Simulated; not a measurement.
### Question
NbAs in space group I4_1md (No. 109; Nb on 4a, As on 4a) is relaxed with PBE in a plane-wave PAW code. What lattice parameters of the conventional cell result?

### Answer
a = 3.473 Å, c = 11.750 Å.

### Question
Give the free coordinates with the occupied sites.

### Answer
In one choice of origin and axes:

```
atom  site  symmetry       x       y       z
----  ----  --------  ------  ------  ------
Nb      4a      2mm.  0.0000  0.0000  0.7494
As      4a      2mm.  0.0000  0.0000  0.1676
```

### Question
Is it a metal or does it have a gap at this level?

### Answer
No gap at this level.

The PBE relaxation kept the symmetry of its start; of distortions, only those at the zone centre were tested. No spin polarisation was allowed. A small band overlap can be real or an error of a semilocal functional. Scalar-relativistic: spin–orbit coupling is off unless named, which matters more the heavier the elements.

Potentials: the later of the program's two PAW sets.
